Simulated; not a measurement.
**InRu3: balancing the decomposition**

Theory: DFT PBE, scalar-relativistic, plane waves, PAW. All cells share a 420 eV cutoff and Γ-centred k meshes spaced at most about 0.3 Å⁻¹ (about 0.25 or finer for metals, 2π included). Spin is collinear in cells that carry moments; the others ran without spin or lost their moments.

The zero of energy is the elements' standard structures at the same level; no fitted shifts are applied.

These are static total energies at zero pressure. Another magnetic order may lie lower.

A trial structure of InRu3 (reached from: PmCd3 type (Fm-3m); relaxed: space group Fm-3m (No. 225), a = 6.292 Å) has a formation energy of 0.394 eV/atom. At its composition the lowest mixture among the elements and 2 reference phases computed alike (others may be missing) consists of these:

```tsv
phase	source	ΔE_f (eV/atom)
Ru (solid)	element	0.000
In3Ru (P4_2/mnm)	Materials Project	-0.141
```

Task: Write the balanced decomposition and find its energy per atom, per formula unit and per mole of formula units.

Result: Balancing In and Ru gives 3 InRu3 → 8 Ru + In3Ru. The left side holds 12 atoms, and the products take 8/12 (Ru) and 4/12 (In3Ru) of them. The mixture therefore lies at 8/12 × (0.000) + 4/12 × (-0.141) = -0.047 eV/atom. The reaction energy is -0.047 − (0.394) = -0.441 eV/atom. Times 4 atoms that is -1.764 eV per InRu3, and times 96.485 it is -170 kJ per mole of InRu3. Decomposition is downhill, so the trial structure is unstable against this mixture.
